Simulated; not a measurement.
Question: Mg₂NF in space group I4_1/amd (No. 141; Mg on 8e, N on 4a, F on 4b) is relaxed with the unnamed program at the PBEsol level (PAW). What lattice parameters of the conventional cell result?

Answer: a = 4.187 Å, c = 10.027 Å.

Question: Give the free coordinates with the occupied sites.

Answer: In one choice of origin and axes:

```json
[
 {"atom": "Mg", "site": "8e", "symmetry": "2mm.", "x": "0.0000", "y": "0.0000", "z": "0.2133"},
 {"atom": "N", "site": "4a", "symmetry": "-4m2", "x": "0.0000", "y": "0.0000", "z": "0.0000"},
 {"atom": "F", "site": "4b", "symmetry": "-4m2", "x": "0.0000", "y": "0.0000", "z": "0.5000"}
]
```

Question: Is it a metal or does it have a gap at this level?

Answer: A gap of 2.18 eV, indirect.

The first step of the workflow began from a Materials Project structure, measured or hypothetical; the Crystallography Open Database files this formula in space group No. 141, but the cells were not matched. Whether it is the stable phase at ambient conditions was not checked. The cell was relaxed with PBEsol under the symmetry of its start; whether a distortion lowers the energy is not shown.

Potentials: the later of the program's two PAW sets.
